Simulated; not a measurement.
Input file for the program:

Input:
```yaml
crystal:
  lattice:
    - [3.6962920988, 0.0, 0.0]
    - [-1.8481460494, 3.2010828574, 0.0]
    - [0.0, 0.0, 45.0]
  periodic: [true, true, false]
  atoms:
    - { symbol: As, position: [0.3333333333, 0.6666666667, 0.3977449] }
    - { symbol: Ge, position: [0.6666666667, 0.3333333333, 0.4178719] }
    - { symbol: As, position: [0.6666666667, 0.3333333333, 0.4693897] }
    - { symbol: Ti, position: [0.0, 0.0, 0.5] }
    - { symbol: As, position: [0.3333333333, 0.6666666667, 0.5306103] }
    - { symbol: Ge, position: [0.3333333333, 0.6666666667, 0.5821281] }
    - { symbol: As, position: [0.6666666667, 0.3333333333, 0.6022551] }
kpoints:
  mp_grid: { grid: [12, 12, 1] }
hamiltonian:
  xc: r2scan
  dispersion: d4
  pseudopotentials: { kind: paw }
scf:
  occupations: { method: gaussian, width: 0.05 }
relax:
  f_tol: 0.02
  max_steps: 150
  cell: {}
output:
  eigenvalues: true
```

Output (shortened):

```
Relaxation: its limit of steps is 150 (relax.max_steps)
Pseudopotentials: kind: paw
Pseudopotential: As, paw, valence charge 15
Pseudopotential: Ge, paw, valence charge 14
Pseudopotential: Ti, paw, valence charge 12
Functional definition: r2SCAN
Crystal: 7 atoms, lattice volume = 532.446 Å³
Basis set: ecut = 500 eV, 13569 PW (Γ), exchange–correlation on 108×108×1440 points (64 copies of the dense FFT grid, shifted against one another)
Bands: 60, of which v1, the nominal top of the filled ones, is band 50 counted from 1 (49 counted from 0)
Symmetry: 12 space group operations
Space group: P-3m1 (ITA 164), of the structure as read, at distance tolerance 8.1e-5 Å
k-points: 19 of 144
PAW frozen core: As, regenerated for the run's functional
PAW frozen core: Ge, regenerated for the run's functional
PAW frozen core: Ti, regenerated for the run's functional
Initial wavefunctions: pseudopotential atomic-orbital guess
Eigensolver: davidson
Functional: x = r2scan, c = r2scan; τ floored in thin density (d = 2e-4 eV/Å³)
all-band conjugate gradients solve this SCF's bands
SCF 1 converged in 9 iterations: F = -30570.376657 eV  dr2 = 1.60e-8
relax step   1: F+E_penalty+E_count = -30570.37665665 eV  Δ(F+E_penalty+E_count) = +0.000e0 eV  max|allowed force component| = 2.303e0 eV/Å  Δτ_max = 0.0000 Å  P = +9.364 N/m  Ω = 532.446 Å³  fix = [c, alpha, beta]  reactions: c +0.000 N/m  (9 SCF iters, dr2 …
density extrapolation: transplant  |δρ|_rms = 1.963e-2 e/Å³  SAD shift = 3.276e-1 e/Å³
Crystal: 7 atoms, lattice volume = 537.847 Å³
Basis set: ecut = 500 eV, 13665 PW (Γ), exchange–correlation on 108×108×1440 points (64 copies of the dense FFT grid, shifted against one another)
Initial density: handed on by an earlier stage of this run
Initial wavefunctions: those handed on with the density
SCF 2 converged in 8 iterations: F = -30570.940705 eV  dr2 = 3.25e-8
relax step   2: F+E_penalty+E_count = -30570.94070453 eV  Δ(F+E_penalty+E_count) = -5.640e-1 eV  max|allowed force component| = 3.870e-1 eV/Å  Δτ_max = 0.1947 Å  P = +3.782 N/m  Ω = 537.847 Å³  energy of the carried Pulay correction = -3.370e-4 eV  fix = [c, …
density extrapolation: transplant  |δρ|_rms = 1.893e-2 e/Å³  SAD shift = 4.245e-1 e/Å³
Crystal: 7 atoms, lattice volume = 543.682 Å³
Basis set: ecut = 500 eV, 13773 PW (Γ), exchange–correlation on 108×108×1440 points (64 copies of the dense FFT grid, shifted against one another)
SCF 3 converged in 8 iterations: F = -30570.995964 eV  dr2 = 6.38e-8
relax step   3: F+E_penalty+E_count = -30570.99596449 eV  Δ(F+E_penalty+E_count) = -5.526e-2 eV  max|allowed force component| = 4.810e-1 eV/Å  Δτ_max = 0.1500 Å  P = -0.119 N/m  Ω = 543.682 Å³  energy of the carried Pulay correction = -6.974e-4 eV  fix = [c, …
density extrapolation: transplant  |δρ|_rms = 1.839e-2 e/Å³  SAD shift = 1.528e-1 e/Å³
Crystal: 7 atoms, lattice volume = 547.962 Å³
Basis set: ecut = 500 eV, 13809 PW (Γ), exchange–correlation on 108×108×1440 points (64 copies of the dense FFT grid, shifted against one another)
SCF 4 converged in 6 iterations: F = -30571.017567 eV  dr2 = 6.89e-7
relax step   4: F+E_penalty+E_count = -30571.01756682 eV  Δ(F+E_penalty+E_count) = -2.160e-2 eV  max|allowed force component| = 7.777e-2 eV/Å  Δτ_max = 0.0479 Å  P = -0.036 N/m  Ω = 547.962 Å³  energy of the carried Pulay correction = -9.593e-4 eV  fix = [c, …
density extrapolation: transplant  |δρ|_rms = 1.844e-2 e/Å³  SAD shift = 8.138e-3 e/Å³
Crystal: 7 atoms, lattice volume = 548.255 Å³
SCF 5 converged in 5 iterations: F = -30571.017912 eV  dr2 = 4.68e-8
relax step   5: F+E_penalty+E_count = -30571.01791163 eV  Δ(F+E_penalty+E_count) = -3.448e-4 eV  max|allowed force component| = 9.448e-3 eV/Å  Δτ_max = 0.0047 Å  P = -0.002 N/m  Ω = 548.255 Å³  energy of the carried Pulay correction = -9.771e-4 eV  fix = [c, …
Crystal: 7 atoms, lattice volume = 548.255 Å³
Basis set: ecut = 500 eV, 13809 PW (Γ), exchange–correlation on 120×120×1440 points (64 copies of the dense FFT grid, shifted against one another)
Initial wavefunctions: pseudopotential atomic-orbital guess (no wavefunctions were taken with the density)
SCF 6 converged in 7 iterations: F = -30571.018983 eV  dr2 = 6.74e-12
relax step   6: F+E_penalty+E_count = -30571.01898291 eV  Δ(F+E_penalty+E_count) = -1.071e-3 eV  max|allowed force component| = 9.433e-3 eV/Å  Δτ_max = 0.0000 Å  P = +0.005 N/m  Ω = 548.255 Å³  fix = [c, alpha, beta]  reactions: c +0.000 N/m  stress off …
SCF converged after 7 iterations
Free energy (F): -30571.018983 eV
Harris-Foulkes:  -30571.018983 eV  (|F-HF|=1.58e-9)
Internal energy: -30571.017210 eV  (E = F + TS)
E sigma→0 (E₀):  -30571.018096 eV
Entropy (-TS):   -0.001773 eV (-0.253 meV/atom)
Fermi energy:    -4.757222 eV
--- Per-component energies (eV) ---
  E_band       = -2952.995847
  E_kinetic    = 906.332344
  E_local      = -551924.462575  (includes V_loc(G=0)·N_el)
  E_nonlocal   = -1832.939308
  E_hartree    = 275210.178734
  E_xc         = -528.390473
  E_vxc        = -606.887654  (∫ρ·V_xc dr)
  E_paw        = -12515.321366  (= ΣΔE_a)
  E_vpaw       = 49.945864  (= ΣTr[D̂ρ^β])
  E_aug_tail   = 0.000097  (compensation charges beyond the density's cutoff)
  E_vtau       = 34.657947  (kinetic-family band-sum trace: ∫τ·v_τ [+ j·A + Jᵃ·Aᵃ] dr)
  E_ewald      = 260122.561518
  E_disp       = -0.721562  (pairwise vdW)
  E_core_change = -8.254620  (= ΣΔE_core)
  E_smearing   = -0.001773  (= −TS)
  E_closure    =  0.000000  (closes the sum)
  Σ components = -30571.018983   (vs F -30571.018983, Δ=0.00e0)
--- Forces (eV/Å), atoms counted from 1 ---
  atom   1  As     0.00000000     0.00000000    -0.00035433
  atom   2  Ge     0.00000000     0.00000000    -0.00943310
  atom   3  As     0.00000000     0.00000000     0.00819198
  atom   4  Ti     0.00000000     0.00000000     0.00000000
  atom   5  As     0.00000000     0.00000000    -0.00819198
  atom   6  Ge     0.00000000     0.00000000     0.00943310
  atom   7  As     0.00000000     0.00000000     0.00035433
  max |Σ_I F_I| component: 1.45e-18 eV/Å
--- 2D stress c σ (N/m, compression-positive) ---
        0.005268       0.000000       0.000000
        0.000000       0.005268       0.000000
        0.000000       0.000000       0.000000
  P = ½ c Tr σ = 0.0053 N/m
  The stress holds the Pulay correction. Without it, at fixed plane waves: P = -0.0405 N/m
  The stress includes an estimate of the error left by incomplete SCF convergence (largest component  0.0000 N/m …
--- Band table (eV; the first three rows and the last of 19) ---
  k-point 0: bands = ["-64.6782", "-41.2403", "-41.2403", "-41.2403", "-41.2403", "-41.1863", "-41.1863", "-41.1863", "-41.1863", "-41.1667", "-41.1667", "-40.7334", "-40.7295", "-40.7253", "-40.7253", "-40.7031", "-40.7031", "-40.6448", "-40.6448", …
  k-point 1: bands = ["-64.6780", "-41.2402", "-41.2402", "-41.2400", "-41.2400", "-41.1864", "-41.1864", "-41.1863", "-41.1863", "-41.1665", "-41.1665", "-40.7333", "-40.7294", "-40.7260", "-40.7243", "-40.7034", "-40.7028", "-40.6443", "-40.6441", …
  k-point 2: bands = ["-64.6774", "-41.2402", "-41.2402", "-41.2393", "-41.2393", "-41.1866", "-41.1866", "-41.1863", "-41.1863", "-41.1662", "-41.1662", "-40.7329", "-40.7291", "-40.7279", "-40.7216", "-40.7041", "-40.7021", "-40.6429", "-40.6422", …
  k-point 18: bands = ["-64.6744", "-41.2384", "-41.2384", "-41.2378", "-41.2378", "-41.1870", "-41.1870", "-41.1870", "-41.1870", "-41.1644", "-41.1644", "-40.7286", "-40.7286", "-40.7196", "-40.7196", "-40.7158", "-40.7034", "-40.6412", "-40.6321", …
  ° read free of the cell's end (the report's vacuum.weakly_bound_levels)
  band table: 60 of 60 bands, residual norms ≤ 1.0e-3 eV
--- Relaxed structure (5 steps of the walk, 5 accepted, 1 SCFs on fresh bases) ---
  F+E_penalty+E_count = -30571.01898291 eV   max|allowed force component| = 9.433e-3 eV/Å   (the final SCF, on the basis selected at the relaxed cell)
to start a new deck from the relaxed geometry:
  cell:  # Å, volume = 548.2546 Å³
    - [3.75076250848224, 0.0, 8.568701128712164e-82]
    - [-1.87538125424112, 3.248255615907866, -4.367817328872969e-82]
    - [1.0431847388774615e-80, -1.173354321209013e-82, 45.0]
  atoms:
    - { symbol: As, position: [0.3333333333333334, 0.6666666666666669, 0.3911126961406839] }
    - { symbol: Ge, position: [0.6666666666666666, 0.3333333333333334, 0.4157956487774803] }
    - { symbol: As, position: [0.6666666666666666, 0.3333333333333334, 0.4688216895937117] }
    - { symbol: Ti, position: [0.0, 0.0, 0.5] }
    - { symbol: As, position: [0.3333333333333334, 0.6666666666666669, 0.5311783104062884] }
    - { symbol: Ge, position: [0.3333333333333334, 0.6666666666666669, 0.5842043512225198] }
    - { symbol: As, position: [0.6666666666666666, 0.3333333333333334, 0.6088873038593162] }
```

Cost: very roughly 7 core-minutes on shared cores.

The layer was typed in or built on a layer type; whether it exists free-standing was not checked. Symmetry was held in the r²SCAN+D4 relaxation; whether a distortion lowers the energy is not shown. No spin polarisation was allowed. Scalar-relativistic: spin–orbit coupling is off unless named, which matters more the heavier the elements.

Potentials: the later of the program's two PAW sets.

The program is a plane-wave DFT code.
